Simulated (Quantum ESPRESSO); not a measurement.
```
CELL_PARAMETERS angstrom
      3.46021     0.00000     0.00000
      0.00000     3.46021     0.00000
      0.00000     0.00000    15.80000
ATOMIC_POSITIONS crystal
  S  0.00000 0.50000 0.91015
  S  0.50000 0.00000 0.08985
  Ge 0.00000 0.00000 0.00000
```

The layer was cut from Materials Project entry mp-1071032 and relaxed with PBEsol in a cell 15.8 Å high, with the Coulomb interaction truncated along z.

Question: What does PBE (Quantum ESPRESSO, PseudoDojo norm-conserving, 78 Ry, no spin-orbit coupling) give for the electronic structure near the Fermi level?

Answer: The PBE gap is indirect, 1.49 eV, from X to Γ; the smallest direct gap is 1.71 eV. The valence-band maximum lies 5.59 eV below the vacuum level. Spin-orbit splittings are left out.

This is a model layer cut from the bulk structure; whether it is stable on its own was not checked.
